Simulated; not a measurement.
A run. Input:

Input:
```yaml
crystal:
  lattice:
    - [3.134342642, 0.0, 0.0]
    - [-1.567171321, 2.7144203521, 0.0]
    - [0.0, 0.0, 6.9153974428]
  atoms:
    - { symbol: Ta, position: [0.3333333333, 0.6666666667, 0.7269777927] }
    - { symbol: Ta, position: [0.3333333333, 0.6666666667, 0.2730222073] }
    - { symbol: Si, position: [0.0, 0.0, 0.0] }
    - { symbol: B, position: [0.0, 0.0, 0.5] }
    - { symbol: B, position: [0.6666666667, 0.3333333333, 0.5] }
kpoints:
  mp_grid: { grid: [15, 15, 6] }
hamiltonian:
  xc: pbesol
  pseudopotentials: { paw: { folder: ./paw }, kind: paw }
scf:
  occupations: { method: fermi_dirac, width: 0.1 }
phonons:
  method: dfpt
  response_accuracy: low
  eigenvectors: true
  rigid_motions: translations
```

Output (shortened):

```
Pseudopotential: Ta, paw, valence charge 13
Pseudopotential: Si, paw, valence charge 4
Pseudopotential: B, paw, valence charge 3
Functional definition: PBEsol
Crystal: 5 atoms, lattice volume = 58.836 Å³
Basis set: ecut = 420 eV, 1163 PW (Γ), exchange–correlation on 48×48×96 points (8 copies of the dense FFT grid, shifted against one another)
Bands: 23, of which v1, the nominal top of the filled ones, is band 18 counted from 1 (17 counted from 0)
Symmetry: 12 space group operations
k-points: 368 of 1350 (irreducible under 2 space group operations, time reversal used)
SCF iter   1: F=—  HF=-20545.937121 eV  |F-HF|=—  |Δ(HF+E_count)|=         —  Δρ=5.34e-2  dr2=3.87e0  ethr=3.10e-3  ⟨swp⟩=5.9  Hψ=42712  notcnv=0
preconditioner: auto → Kerker (q_TF=auto, 2.514 Å⁻¹)
SCF iter   2: F=—  HF=-20545.233890 eV  |F-HF|=—  |Δ(HF+E_count)|=   7.03e-1  Δρ=2.68e-2  dr2=9.92e-1  ethr=3.10e-3  ⟨swp⟩=2.3  Hψ=15877  notcnv=0
SCF iter   3: F=—  HF=-20545.022781 eV  |F-HF|=—  |Δ(HF+E_count)|=   2.11e-1  Δρ=4.90e-3  dr2=2.77e-2  ethr=2.75e-3  ⟨swp⟩=2.3  Hψ=14240  notcnv=0
SCF iter   4: F=—  HF=-20545.017726 eV  |F-HF|=—  |Δ(HF+E_count)|=   5.05e-3  Δρ=7.16e-4  dr2=3.47e-4  ethr=7.68e-5  ⟨swp⟩=1.3  Hψ=11655  notcnv=0
SCF iter   5: F=—  HF=-20545.017647 eV  |F-HF|=—  |Δ(HF+E_count)|=   7.87e-5  Δρ=1.85e-4  dr2=3.59e-5  ethr=9.63e-7  ⟨swp⟩=2.0  Hψ=11723  notcnv=0
SCF iter   6: F=—  HF=-20545.017639 eV  |F-HF|=—  |Δ(HF+E_count)|=   8.40e-6  Δρ=4.94e-5  dr2=1.69e-6  ethr=9.96e-8  ⟨swp⟩=2.0  Hψ=11654  notcnv=0
SCF iter   7: F=—  HF=-20545.017638 eV  |F-HF|=—  |Δ(HF+E_count)|=   7.85e-7  Δρ=4.82e-6  dr2=2.02e-8  ethr=4.68e-9  ⟨swp⟩=2.0  Hψ=11682  notcnv=0
SCF iter   8: F=—  HF=-20545.017638 eV  |F-HF|=—  |Δ(HF+E_count)|=   2.34e-9  Δρ=6.24e-7  dr2=1.98e-10  ethr=5.61e-11  ⟨swp⟩=2.0  Hψ=12450  notcnv=0
SCF iter   9: F=-20545.017638 eV  HF=-20545.017638 eV  |F-HF|=0.00e0  |Δ(HF+E_count)|=  2.18e-11  Δρ=1.00e-7  dr2=7.68e-12  ethr=1.00e-12  ⟨swp⟩=6.8  Hψ=44409  notcnv=0
SCF 1 converged in 9 iterations: F = -20545.017638 eV  dr2 = 7.68e-12
DFPT response loops at Γ: preconditioner auto → Kerker (q_TF=auto, 2.514 Å⁻¹) (partly filled bands, converged f_vac=0.000) …
SCF converged after 9 iterations
Free energy (F): -20545.017638 eV
Harris-Foulkes:  -20545.017638 eV  (|F-HF|=0.00e0)
Internal energy: -20544.966189 eV  (E = F + TS)
E sigma→0 (E₀):  -20544.991913 eV
Entropy (-TS):   -0.051449 eV (-10.290 meV/atom)
Fermi energy:    16.979919 eV
--- Per-component energies (eV) ---
  E_band       = -176.973671
  E_kinetic    = 935.482576
  E_local      = -1453.781030  (includes V_loc(G=0)·N_el)
  E_nonlocal   = 20.580634
  E_hartree    = 568.414588
  E_xc         = -764.107392
  E_vxc        = -598.747341  (∫ρ·V_xc dr)
  E_paw        = -17010.942812  (= ΣΔE_a)
  E_vpaw       = -217.337884  (= ΣTr[D̂ρ^β])
  E_aug_tail   = 0.000234  (compensation charges beyond the density's cutoff)
  E_ewald      = -2841.101395
  E_core_change = 0.488408  (= ΣΔE_core)
  E_smearing   = -0.051449  (= −TS)
  E_closure    = 0.000000  (closes the sum)
  Σ components = -20545.017638   (vs F -20545.017638, Δ=0.00e0)
  [band-id]    e_kinetic+e_local+e_nonlocal+2·e_hartree+e_vxc+e_vpaw+e_augmentation_tail = -176.973636   (vs E_band -176.973671, Δ=3.49e-5)
--- Band table (eV; the first three rows and the last of 368) ---
  k-point 0: bands = ["-50.8641", "-50.8544", "-17.7430", "-17.4720", "-17.1696", "-17.1696", "-17.1460", "-17.1460", "3.2133", "7.0126", "8.3944", "13.2046", "13.3394", "13.3394", "15.3765", "16.1817", "16.1817", "16.7053", "16.7053", "18.7545", "19.0709", "19.0709", "19.4450"]
  k-point 1: bands = ["-50.8639", "-50.8546", "-17.7350", "-17.4804", "-17.1692", "-17.1692", "-17.1465", "-17.1465", "3.2738", "6.6179", "8.8956", "12.9270", "13.3477", "13.3477", "15.5346", "16.2380", "16.2380", "16.6357", "16.6357", "18.5048", "19.0885", "19.0885", "19.3184"]
  k-point 2: bands = ["-50.8636", "-50.8549", "-17.7173", "-17.4991", "-17.1682", "-17.1682", "-17.1474", "-17.1474", "3.4109", "6.0814", "9.7426", "12.2937", "13.3647", "13.3647", "15.8683", "16.3619", "16.3619", "16.5163", "16.5163", "17.9942", "18.7268", "18.7268", "19.5111"]
  k-point 367: bands = ["-50.8330", "-50.8239", "-17.6345", "-17.6103", "-17.5794", "-17.3971", "-17.3751", "-17.3446", "5.7710", "8.3987", "8.9709", "10.7880", "12.0459", "12.9590", "13.2068", "14.2440", "14.4125", "16.3159", "17.1596", "19.1671", "19.5858", …
--- Phonons (Γ-DFPT): 8 representative perturbations + reference, on 368 of 1350 k-points (Σ response iterations 24) ---
  ASR residual: 5.956e-4 → 0.000e0 eV/Å²; symmetrization residual: 2.749e-5 eV/Å²
  ASR residual per site (eV/Å²): 5.96e-4 5.96e-4 2.71e-5 8.77e-5 9.10e-5
  Γ frequencies (cm⁻¹): 0.00 0.00 0.00 145.96 145.96 172.56 268.92 268.92 404.90 473.01 473.01 537.65 562.28 763.89 763.89
  non-analytic LO–TO correction: not included (Born effective charges unavailable; polar crystals: no LO–TO splitting at Γ)
```

Cost: about 7 core-minutes (a rough figure) on shared cores.

Space group P-6m2. The start of the workflow was typed in or built on a structure type; neither database checked (COD, Materials Project) lists it. Its standing as an ambient phase is unchecked. The cell was relaxed with PBEsol under the symmetry of its start; its stability against distortions is not shown here. The run is not spin-polarised. As this level gives no gap, phonon frequencies hold no LO–TO term and depend on the k-mesh and smearing (Fermi–Dirac, 0.1 eV here). Spin–orbit coupling is left out wherever it is not named.

Potentials: the earlier of the program's two PAW sets. The files were generated under PBE; for other functionals the program regenerates the frozen cores, and for LDA and PBEsol the local potential too.

The program is a plane-wave DFT code.
